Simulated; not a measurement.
Molecular dynamics on a 2×2×1 supercell (16 atoms) of CaTiN2 (ordering on wurtzite), relaxed with r2SCAN. Forces come from PBEsol in a PAW code: a Langevin thermostat at fixed volume, 600 K, steps of 1 fs. Spin polarisation is off, nuclei are classical, and the run is far too short for thermal averages. The structure comes from a prototype and may be hypothetical.

```yaml
crystal:
  lattice:
    - [6.9866730058, 0.0, 0.0]
    - [-3.4933365029, 6.0506363109, 0.0]
    - [0.0, 0.0, 5.6618755838]
  atoms:
    - { symbol: Ca, position: [0.1666666667, 0.3333333333, -0.0127252388] }
    - { symbol: Ti, position: [0.3333333333, 0.1666666667, 0.5139101126] }
    - { symbol: "N", position: [0.1666666667, 0.3333333333, 0.4246125199] }
    - { symbol: "N", position: [0.3333333333, 0.1666666667, 0.8242026061] }
    - { symbol: Ca, position: [0.1666666667, 0.8333333333, -0.0127252388] }
    - { symbol: Ti, position: [0.3333333333, 0.6666666667, 0.5139101126] }
    - { symbol: "N", position: [0.1666666667, 0.8333333333, 0.4246125199] }
    - { symbol: "N", position: [0.3333333333, 0.6666666667, 0.8242026061] }
    - { symbol: Ca, position: [0.6666666667, 0.3333333333, -0.0127252388] }
    - { symbol: Ti, position: [0.8333333333, 0.1666666667, 0.5139101126] }
    - { symbol: "N", position: [0.6666666667, 0.3333333333, 0.4246125199] }
    - { symbol: "N", position: [0.8333333333, 0.1666666667, 0.8242026061] }
    - { symbol: Ca, position: [0.6666666667, 0.8333333333, -0.0127252388] }
    - { symbol: Ti, position: [0.8333333333, 0.6666666667, 0.5139101126] }
    - { symbol: "N", position: [0.6666666667, 0.8333333333, 0.4246125199] }
    - { symbol: "N", position: [0.8333333333, 0.6666666667, 0.8242026061] }
kpoints:
  mp_grid: { grid: [3, 3, 2] }
hamiltonian:
  xc: pbesol
scf:
  occupations: { method: fermi_dirac, width: 0.052 }
md:
  ensemble: nvt_langevin
  temperature: 600
  timestep: 1.0
  n_steps: 30
  initial_velocities: maxwell_boltzmann
  seed: 7677
```

Command: `dft run input.yaml --threads 4 --pin off --max-ram 3686MiB --backend cpu --events-out ev --progress --plain --runs-dir out`.

Question: What wall time did it need on 4 threads of Arm Neoverse N1 (shared host), load about 0.9 per core, and how much host memory at the peak?

Answer: About 4.1 min, with a peak of 0.98 GiB.

Question: How do temperature and energy develop?

Answer: The temperature starts at 562 K, is lowest at step 17 (237 K, 17 fs) and ends at 428 K. The thermostat hasn't had time to restore it. The atoms start on their lattice sites with kinetic energy alone, so much of it first passes into potential energy. By the last step the atoms have moved 0.12 Å in the root mean square, the drift of the whole cell taken out, 0.17 Å at most.

| step | t (fs) | T (K) | free energy F from step 0 (meV/atom) | kinetic energy (meV/atom) | largest force (eV/Å) |
| --- | --- | --- | --- | --- | --- |
| 0 | 0 | 562 | 0.0 | 72.7 | 0.15 |
| 1 | 1 | 552 | 0.4 | 71.4 | 0.25 |
| 2 | 2 | 594 | 1.7 | 76.8 | 0.42 |
| 3 | 3 | 555 | 4.0 | 71.8 | 0.65 |
| 4 | 4 | 521 | 7.0 | 67.4 | 0.86 |
| 5 | 5 | 496 | 10.7 | 64.1 | 1.05 |
| 6 | 6 | 479 | 15.1 | 61.9 | 1.27 |
| 7 | 7 | 483 | 20.0 | 62.4 | 1.51 |
| 8 | 8 | 449 | 25.3 | 58.0 | 1.71 |
| 9 | 9 | 384 | 30.6 | 49.7 | 1.88 |
| 10 | 10 | 323 | 35.4 | 41.8 | 2.00 |
| 11 | 11 | 307 | 39.7 | 39.7 | 2.06 |
| 12 | 12 | 298 | 43.5 | 38.6 | 2.09 |
| 13 | 13 | 278 | 46.7 | 35.9 | 2.21 |
| 14 | 14 | 253 | 49.3 | 32.7 | 2.30 |
| 15 | 15 | 250 | 51.0 | 32.3 | 2.38 |
| 16 | 16 | 250 | 52.0 | 32.4 | 2.43 |
| 17 | 17 | 237 | 52.7 | 30.6 | 2.45 |
| 18 | 18 | 239 | 53.2 | 30.9 | 2.45 |
| 19 | 19 | 237 | 53.3 | 30.7 | 2.42 |
| 20 | 20 | 267 | 53.0 | 34.5 | 2.35 |
| 21 | 21 | 277 | 52.7 | 35.8 | 2.24 |
| 22 | 22 | 288 | 52.7 | 37.3 | 2.12 |
| 23 | 23 | 317 | 52.8 | 41.0 | 2.03 |
| 24 | 24 | 326 | 53.1 | 42.1 | 2.19 |
| 25 | 25 | 322 | 53.4 | 41.6 | 2.36 |
| 26 | 26 | 362 | 53.4 | 46.8 | 2.51 |
| 27 | 27 | 362 | 53.2 | 46.8 | 2.63 |
| 28 | 28 | 379 | 52.9 | 49.0 | 2.72 |
| 29 | 29 | 413 | 52.7 | 53.4 | 2.78 |
| 30 | 30 | 428 | 52.6 | 55.4 | 2.79 |

Positions (Å) and forces (eV/Å) at step 30:
```
Ca  -0.079   1.961  -0.121     0.246   0.760   0.124
Ti   1.726   0.946   2.946     0.174   1.136   0.245
N    0.073   1.994   2.507    -0.320  -0.037  -0.611
N    1.747   1.106   4.722     0.549  -0.502  -0.527
Ca  -1.846   5.117  -0.084     0.139  -0.315   0.100
Ti  -0.012   4.080   2.946    -0.063  -0.724   0.186
N   -1.707   5.023   2.435    -0.607   0.319  -0.006
N   -0.135   4.061   4.735     0.430  -0.210  -0.147
Ca   3.594   2.072  -0.013    -0.508  -1.050  -0.577
Ti   5.185   1.060   2.831     1.289  -1.035   0.421
N    3.598   2.113   2.348    -0.933  -1.115  -0.075
N    5.225   0.956   4.562    -0.419  -0.028   1.236
Ca   1.714   4.954  -0.101    -0.356   0.404  -0.209
Ti   3.525   3.940   2.901    -0.503   1.838  -2.041
N    1.632   5.079   2.467     0.587  -0.203  -0.644
N    3.441   3.933   4.575     0.294   0.761   2.526
```
